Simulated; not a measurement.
The slice is one period of a {100} plane through atoms; its size isn't given.

These are PBEsol (plane waves to 420 eV, PAW, scalar-relativistic) values and carry that method's errors. These are valence fields of a PAW run, semicore shells included where kept as valence: close to a nucleus they are smooth pseudo fields.

```
|999999997766554433332222222222333344556677999999|
|999999887755443333222222222222223333445577889999|
|999988776655443333222222222222223333445566778899|
|887777665544333322222222222222222233334455667777|
|666655554433332222221111111111222222333344555566|
|555544443333222211111111111111111122223333444455|
|444433333322221111111100000011111111222233333344|
|333333332222111111000000000000001111112222333333|
|333322222222111100000000000000000011112222222233|
|222222222211111100000000000000000011111122222222|
|222222222211110000000000000000000000111122222222|
|222222222211110000000000000000000000111122222222|
|222222222211110000000000000000000000111122222222|
|222222222211111100000000000000000011111122222222|
|333322222222111100000000000000000011112222222233|
|333333332222111111000000000000001111112222333333|
|444433333322221111111100000011111111222233333344|
|555544443333222211111111111111111122223333444455|
|666655554433332222221111111111222222333344555566|
|887777665544333322222222222222222233334455667777|
|999988776655443333222222222222223333445566778899|
|999999887755443333222222222222223333445577889999|
|999999997766554433332222222222333344556677999999|
|999999998866554433332222222222333344556688999999|
```
Scale: ten equal steps from -1.61 (start of '0') to 1.14 (end of '9'), in the order '0123456789'. Values: log₁₀ of the valence density in e/Å³. The map has 24 points along u (two characters each, u = 0 at the left) and 24 along v (v = 0 in the bottom row). The scale is logarithmic, as a density can span decades between atoms and voids.

```
|xxxxxx@@@@##==--------::::::--------==##@@@@xxxx|
|xxxxxx@@@@**==------::::::::::------==**@@@@xxxx|
|@@@@@@@@##++------::::::::::::::------++##@@@@@@|
|@@@@@@##++==----::::::::..::::::::----==++##@@@@|
|####**++==----::::::..........::::::----==++**##|
|======------::::::..............::::::------====|
|----------::::::......      ......::::::--------|
|--------::::::......          ......::::::------|
|------::::::......              ......::::::----|
|----::::::......                  ......::::::--|
|::::::::::....                      ....::::::::|
|::::::::......                      ......::::::|
|::::::::::....                      ....::::::::|
|----::::::......                  ......::::::--|
|------::::::......              ......::::::----|
|--------::::::......          ......::::::------|
|----------::::::......      ......::::::--------|
|======------::::::..............::::::------====|
|####**++==----::::::..........::::::----==++**##|
|@@@@@@##++==----::::::::..::::::::----==++##@@@@|
|@@@@@@@@##++------::::::::::::::------++##@@@@@@|
|xxxxxx@@@@**==------::::::::::------==**@@@@xxxx|
|xxxxxx@@@@##==--------::::::--------==##@@@@xxxx|
|xxxxxx@@@@##==--------::::::--------==##@@@@xxxx|
```
Scale: ten equal steps from 0.04 (start of ' ') to 0.55 (end of '@'), in the order ' .:-=+*#%@'. Values: electron localisation function (ELF). The map has 24 points along u (two characters each, u = 0 at the left) and 24 along v (v = 0 in the bottom row). Points within 0.5 Å of a nucleus are blanked (x), as the pseudised field means little there.

Which relaxed crystal do these maps come from?
A. hypothetical Sb (diamond)
B. hypothetical Au (diamond)
C. hypothetical Pd (diamond)

C, hypothetical Pd (diamond). Atoms on the slice: Pd at (0.00, 0.00)

All were relaxed with their symmetry unable to fall. Au was placed on the diamond prototype; in this space group it isn't among the measured cells at hand, so it is a hypothetical phase, unless it forms under other conditions; the measured ambient cells at hand have space group No. 225. Pd is run without spin polarisation. Pd was placed on the diamond prototype; in this space group it isn't among the measured cells at hand, so it is a hypothetical phase, unless it forms under other conditions; the measured ambient cells at hand have space group No. 225. Sb was placed on the diamond prototype; in this space group it isn't among the measured cells at hand, so it is a hypothetical phase, unless it forms under other conditions; the measured ambient cells at hand have space group No. 166. Spin-orbit coupling is left out.
